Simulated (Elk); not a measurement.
## Band structure of MnZn

```
CELL_PARAMETERS angstrom
2.64149 0.00000 0.00000
-1.32075 2.28760 0.00000
0.00000 0.00000 4.40095
ATOMIC_POSITIONS crystal
Mn 0.66667 0.33333 0.50000
Zn 0.33333 0.66667 0.00000
```

Atoms are numbered in the order listed.

Structure from Materials Project entry mp-1221543 (possibly hypothetical), not relaxed further.

Runs of this kind can end on a higher state of the open shell or of the magnetic order, so this needn't be the ground state of the method.

The calculation used Elk 11.2.3 with local patches, DFT, PBE, all-electron APW+lo, Dirac cores, scalar-relativistic bands.

Sampling and basis: a Γ-centred 14×14×8 k mesh, Fermi–Dirac smearing of 0.0272 eV, R·Kmax = 8 on the mean sphere radius, lmax = 10, spin-polarised from start moments Mn1 up, ending with a cell moment of 2.31 μB; no run of a second program bears this one out, and levels, gaps and moments can depend on Elk's basis and start.

Points in fractions of the reciprocal vectors of this cell: Γ (0, 0, 0), M (0.5, 0, 0), K (0.333, 0.333, 0), A (0, 0, 0.5), L (0.5, 0, 0.5), H (0.333, 0.333, 0.5). The path joins them by straight lines in the order Γ–M–K–Γ–A–L–H–A–L; legs that retrace an earlier one aren't tabulated. Energies are in eV from the Fermi level.

(1) Metal or insulator at this level of theory?

(2) Tabulate bands 13 to 18 of the spin-down channel, counted from the lowest band of the run, along the path.

Answers

(1) No gap opens: metallic or semimetallic.

(2) 
| k (1/Å) | point | band 13 | band 14 | band 15 | band 16 | band 17 | band 18 |
| --- | --- | --- | --- | --- | --- | --- | --- |
| 0.00 | Γ | -6.72 | -2.25 | -1.57 | 0.48 | 0.48 | 2.18 |
| 0.27 |  | -6.73 | -2.02 | -1.47 | 0.32 | 0.66 | 2.14 |
| 0.55 |  | -6.77 | -1.44 | -1.28 | 0.00 | 1.15 | 2.04 |
| 0.82 |  | -6.55 | -1.19 | -1.17 | 0.11 | 1.82 | 1.92 |
| 1.10 |  | -4.68 | -1.40 | -1.18 | 0.14 | 1.82 | 2.42 |
| 1.37 | M | -3.17 | -1.62 | -1.18 | -0.73 | 1.78 | 2.68 |
| 1.57 |  | -2.96 | -1.54 | -1.10 | -0.68 | 1.60 | 2.57 |
| 1.77 |  | -2.40 | -1.35 | -0.86 | -0.55 | 1.18 | 2.42 |
| 1.97 |  | -1.65 | -1.18 | -0.54 | -0.40 | 0.69 | 2.47 |
| 2.17 | K | -1.17 | -1.00 | -0.52 | -0.33 | 0.41 | 2.73 |
| 2.43 |  | -2.60 | -1.01 | -0.61 | -0.06 | 0.80 | 2.52 |
| 2.69 |  | -4.73 | -0.93 | -0.83 | -0.14 | 1.33 | 2.39 |
| 2.96 |  | -6.34 | -1.12 | -0.71 | -0.48 | 1.74 | 1.85 |
| 3.22 |  | -6.78 | -1.45 | -1.29 | -0.05 | 1.14 | 2.01 |
| 3.49 |  | -6.73 | -2.03 | -1.47 | 0.33 | 0.65 | 2.14 |
| 3.75 | Γ | -6.72 | -2.25 | -1.57 | 0.48 | 0.48 | 2.18 |
| 3.99 |  | -6.72 | -3.45 | -1.04 | 0.49 | 0.49 | 2.18 |
| 4.23 |  | -6.72 | -5.05 | -0.79 | 0.51 | 0.51 | 2.17 |
| 4.47 | A | -6.72 | -6.02 | -0.74 | 0.52 | 0.52 | 2.16 |
| 4.69 |  | -6.73 | -5.67 | -0.62 | 0.41 | 0.64 | 2.04 |
| 4.92 |  | -6.75 | -4.88 | -0.35 | 0.17 | 0.99 | 1.72 |
| 5.15 |  | -6.39 | -3.81 | -0.38 | 0.34 | 1.27 | 1.50 |
| 5.38 |  | -5.23 | -2.71 | -0.44 | 0.71 | 0.79 | 1.72 |
| 5.61 |  | -3.69 | -2.13 | -0.11 | 0.11 | 1.17 | 1.61 |
| 5.84 | L | -2.54 | -2.04 | -0.96 | 0.58 | 1.38 | 1.57 |
| 6.04 |  | -2.41 | -1.91 | -0.86 | 0.47 | 1.23 | 1.51 |
| 6.24 |  | -2.05 | -1.57 | -0.62 | 0.14 | 1.16 | 1.42 |
| 6.43 |  | -1.54 | -1.14 | -0.53 | -0.21 | 1.20 | 1.54 |
| 6.63 | H | -0.94 | -0.93 | -0.90 | -0.35 | 1.23 | 1.76 |
| 6.90 |  | -2.29 | -1.09 | -0.47 | 0.02 | 1.13 | 1.35 |
| 7.16 |  | -4.15 | -1.81 | -0.68 | 0.79 | 0.89 | 1.14 |
| 7.42 |  | -5.79 | -3.22 | -0.44 | 0.32 | 1.27 | 1.55 |
| 7.69 |  | -6.71 | -4.57 | -0.21 | 0.02 | 1.18 | 1.64 |
| 7.95 |  | -6.73 | -5.57 | -0.58 | 0.37 | 0.68 | 2.00 |
| 8.22 | A | -6.72 | -6.02 | -0.74 | 0.52 | 0.52 | 2.16 |

The Elk run behind this (2 atoms in its input) took 34 min (wall time) on one thread (processor not recorded).
